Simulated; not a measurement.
Crystals of one structure type (zinc blende) and one family of elements, relaxed and computed with PBEsol (plane waves, PAW).

```tsv
crystal	V (Å³/atom)	B₀ by P(V) fit (GPa)
BN	5.86	385
AlN	10.49	200
BAs	13.55	?
AlP	20.46	86.8
AlAs	22.84	72.1
InP	25.39	66.8
AlSb	29.18	53.7
```

Task: Fit a straight line to ln B₀ against ln V and predict the withheld value.

Result: Least squares on the 6 shown rows: ln B₀ = -1.23 × ln V + (8.155), with a scatter of 3 %. For BAs this gives 141. The run itself gave 140, within the scatter.

All cells were relaxed under the symmetry of their starts (and spin orders); stability against distortions was not tested throughout. Spin–orbit coupling is left out wherever it is not named.

Potentials: the later of the program's two PAW sets.
